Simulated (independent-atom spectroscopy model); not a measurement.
Simulated: angle-resolved photoelectron peak ratio of a uniform film on a substrate, with effective attenuation lengths from TPP-2M inelastic mean free paths (nominal band gaps) corrected for elastic scattering by the single-scattering albedo, Dirac-Hartree-Slater cross sections, magic-angle geometry in the dipole approximation. Angles are from the surface normal. Film PbS (6.95 g/cm³) on GaN (6.15 g/cm³), photon energy 9251.7 eV, peaks Pb 3p3/2 (film) and Ga 2s (substrate).

Attenuation lengths: 8.45 nm for the film peak in the film, 10.6 nm for the substrate peak in the film and 9.61 nm in the substrate.

**Question.** The model is R = R∞·[1 − exp(−d/(L_f cos θ))]/exp(−d/(L_s cos θ)), with L_f and L_s the lengths of the film and substrate peaks in the film, and R∞ = 1.950 the ratio of the two bulk signals. How thick is the film?

```csv
emission angle (°),film/substrate ratio
0,0.891
10,0.906
20,0.956
30,1.05
40,1.21
45,1.33
50,1.50
55,1.72
```

**Answer.** d = 3.4 nm. At normal emission 1 − exp(−d/L_f) = 0.331 and exp(−d/L_s) = 0.725, which gives R ≈ 0.891.
